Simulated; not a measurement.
According to the unnamed program at the HSE06 level (PAW), CdTe in the hexagonal phase (P6_422; Cd on 3c, Te on 3d) relaxes to a = 4.570 Å, c = 10.420 Å.

The Kohn–Sham gap is 0.87 eV (indirect). The valence maximum lies at A and the conduction minimum at Γ.

Bader charges are Cd +0.65, Te -0.65 e.

The workflow started from a Materials Project entry (that database holds measured and hypothetical structures alike); the Crystallography Open Database copy checked does not list it. It is not the phase usual at ambient conditions (space group No. 216). Symmetry was held in the HSE06 relaxation; whether a distortion lowers the energy is not shown. The hybrid was solved on a coarse mesh, the path and, where they were found, the r²SCAN edge points; its band edges are the extreme levels among these. Point labels and valley counts follow the cell and symmetry of the run, lower than the named group. Spin–orbit coupling is left out wherever it is not named.

Potentials: the later of the program's two PAW sets.
